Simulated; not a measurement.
K₂Sn₂O₃:
```
K2Sn2O3
1.0
   -4.18014     4.18014     4.18014
    4.18014    -4.18014     4.18014
    4.18014     4.18014    -4.18014
K Sn O
4 4 6
Direct
  0.01835   0.50000   0.00000
  0.00000   0.01835   0.50000
  0.48165   0.48165   0.48165
  0.50000   0.00000   0.01835
  0.01020   0.01020   0.01020
  0.50000   0.00000   0.48980
  0.48980   0.50000   0.00000
  0.00000   0.48980   0.50000
  0.98330   0.25000   0.23330
  0.51670   0.75000   0.26670
  0.23330   0.98330   0.25000
  0.26670   0.51670   0.75000
  0.25000   0.23330   0.98330
  0.75000   0.26670   0.51670
```

Relaxed with r²SCAN. Special points in fractions of this cell's reciprocal vectors: Γ (0.000, 0.000, 0.000); H (0.500, -0.500, 0.500); N (0.000, 0.000, 0.500); P (0.250, 0.250, 0.250).

Q: List the band energies nearest the valence-band maximum at these points for r²SCAN with spin–orbit coupling in a plane-wave PAW code.

A: In eV from the valence-band maximum; about four levels below and three above (degenerate sets whole), none deeper than 8.9 eV; points with the same levels are listed once.

| k | below | above |
|---|---|---|
| Γ | -1.19 -1.19 -1.19 -1.19 | 1.74 1.74 1.74 1.74 |
| H | -2.21 -2.21 0.00 0.00 | 1.41 1.41 1.61 1.61 1.61 1.61 |
| N | -1.63 -1.63 -1.50 -1.50 | 1.77 1.77 2.27 2.27 |
| P | -1.96 -1.96 -1.96 -1.96 | 2.84 2.84 2.84 |

Space group I2_13. The first step of the workflow began from a Materials Project structure, measured or hypothetical; the Crystallography Open Database copy checked does not list it. COD files the formula under space group No. 166. Whether it is the stable phase at ambient conditions was not checked. The r²SCAN relaxation kept the symmetry of its start; its stability against distortions is not shown here.

Potentials: the earlier of the program's two PAW sets.
